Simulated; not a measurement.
In₂Au:
```
In2Au
1.0
    0.00000     3.34567     3.34567
    3.34567     0.00000     3.34567
    3.34567     3.34567     0.00000
Au In
1 2
Cartesian
  0.00000   0.00000   0.00000
  1.67283   1.67283   1.67283
  5.01850   5.01850   5.01850
```

Relaxed with PBE. Special points in fractions of this cell's reciprocal vectors: Γ (0.000, 0.000, 0.000); X (0.500, 0.000, 0.500); U (0.625, 0.250, 0.625); K (0.375, 0.375, 0.750); L (0.500, 0.500, 0.500); W (0.500, 0.250, 0.750).

Q: List the band energies nearest the Fermi level at these points for the unnamed program at the PBE level (PAW).

A: In eV from the Fermi level; about four levels below and three above (degenerate sets whole), none deeper than 8.9 eV; points with the same levels are listed once.

```csv
k,below,above
Γ,-5.21 -5.21 -5.21 -4.47 -4.47 -0.11,2.90 2.90 2.90
X,-4.02 -1.61 -1.61 -0.56,2.37 8.42 8.42
U,-4.45 -4.08 -3.14 -0.94,0.87 4.21 6.14
L,-4.99 -4.99 -4.47 -4.47 -4.38,0.91 0.91 1.33
W,-4.27 -3.70 -3.70 -1.88,3.34 3.34 4.77
```

Space group Fm-3m (fluorite or antifluorite type). The workflow started from an entry of the Crystallography Open Database (COD). Whether it is the stable phase at ambient conditions was not checked. The PBE relaxation kept the symmetry of its start; whether a distortion lowers the energy is not shown. Spin–orbit coupling is left out wherever it is not named.

Potentials: the later of the program's two PAW sets.
